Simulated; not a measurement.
In PBEsol in a plane-wave PAW code, CaSi$_{2}$ in the trigonal phase (P-3m1; Ca on 1a, Si on 2d) relaxes to a = 3.871 Å, c = 4.813 Å. Its formation energy from the elements is -0.41 eV/atom, with no fitted shifts.

Electronic character: metallic (no gap).

The bulk modulus is 57.1 GPa. The relaxed-ion elastic constants in GPa are C11 = 141, C12 = 61.0, C13 = 36.4, C14 = -23.6, C33 = 67.4, C44 = 42.7. The elastic constants imply a Debye temperature near 437 K. Bader charges are Ca +1.27, Si -0.64 e.

The workflow started from an entry of the Crystallography Open Database (COD). Whether it is the stable phase at ambient conditions was not checked. The PBEsol relaxation kept the symmetry of its start; whether a distortion lowers the energy is not shown. As this level gives no gap, shear constants depend on the k-mesh and smearing (Fermi–Dirac, 0.1 eV here). The references are the lowest solids computed at this level, not always the standard phases.

Potentials: the later of the program's two PAW sets.
